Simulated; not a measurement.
Task: Ga₂Cu in space group P4/mmm (No. 123; Ga on 2h, Cu on 1a) is relaxed with DFT-LDA with PAW potentials. What lattice parameters of the conventional cell result?

Result: a = 2.763 Å, c = 5.690 Å.

Task: Give the free coordinates with the occupied sites.

Result: In one choice of origin and axes:

| atom | site | symmetry | x | y | z |
|---|---|---|---|---|---|
| Ga | 2h | 4mm | 0.5000 | 0.5000 | 0.2838 |
| Cu | 1a | 4/mmm | 0.0000 | 0.0000 | 0.0000 |

The first step of the workflow began from a Materials Project structure, measured or hypothetical; the Crystallography Open Database files this formula in space group No. 123, but the cells were not matched. Whether it is the stable phase at ambient conditions was not checked. Symmetry was held in the LDA relaxation; of distortions, only those at the zone centre were tested. The run is not spin-polarised. Axis ratios of metals converge slowly with the k-mesh, so a and c are less sure than the volume.

Potentials: the later of the program's two PAW sets.
